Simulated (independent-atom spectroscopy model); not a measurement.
Calculated from tabulated bound coherent scattering lengths (real part) and cross sections, with absorption scaled as 1/v; nuclear scattering only. The tabulated length and coherent cross section of Ho come from different measurements.

**Question.** Work out the neutron scattering length density of HoHg (density 12.381 g/cm³).

**Answer.** With a formula mass of 365.6 g/mol there are N = 0.02040 formula units per Å³; 1 fm = 10⁻⁵ Å.

```
element  atoms  b (fm)  atoms × b
     Ho      1   8.440       8.44
     Hg      1  12.595      12.60
```

The sum is 21.04 fm, so ρ = NΣb = 4.29 × 10⁻⁶ Å⁻² (real part; absorption is strong here).
